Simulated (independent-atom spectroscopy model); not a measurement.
Simulated ion backscattering from a thin film (Rutherford cross sections with L'Ecuyer screening, mean atomic weights, no energy loss or resonances); ideal resolution, and atoms about as light as the ion give no peak. Conditions: 3 MeV ⁷Li ions, scattering angle 170°.

Task: Which composition gives this spectrum?

```tsv
energy (keV)	relative intensity
1353	17.9
1750	9.3
2432	100.0
```

In this model the signal per atom, relative to the largest, is 0.0895 for the peak at 1353, 0.186 for the peak at 1750, 1.00 for the peak at 2432.

A. CsCrCl₃
B. Cs₂CrCl₄
C. Cs₂Cr₃Cl₄
D. Cs₃Cr₂Cl₉

Result: B. Assignments: 1353 Cl, 1750 Cr, 2432 Cs. Intensity over signal per atom gives Cl 17.9/0.0895 ≈ 200, Cr 9.3/0.186 ≈ 50, Cs 100.0/1.00 ≈ 100, in the ratio 4 : 1 : 2.
